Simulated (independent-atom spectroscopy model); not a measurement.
## Y₅Ir₃: ion backscattering

Material: Y₅Ir₃, density 8.988 g/cm³ (from a DFT-relaxed cell). Calculated for a thin film: kinematic factor at the mean atomic weight, Rutherford cross section in the laboratory frame with L'Ecuyer screening, area = atoms × cross section. Energy loss, isotope splitting and nuclear resonances are left out, resolution is ideal, and atoms about as light as the ion give no peak.

Conditions: 2 MeV ⁴He ions, scattering angle 150°.

```tsv
energy (keV)	assignment	relative intensity	kinematic factor	cross section (b/sr)
1690	Y	43.1	0.8452	2.24
1850	Ir	100.0	0.9252	8.68
```
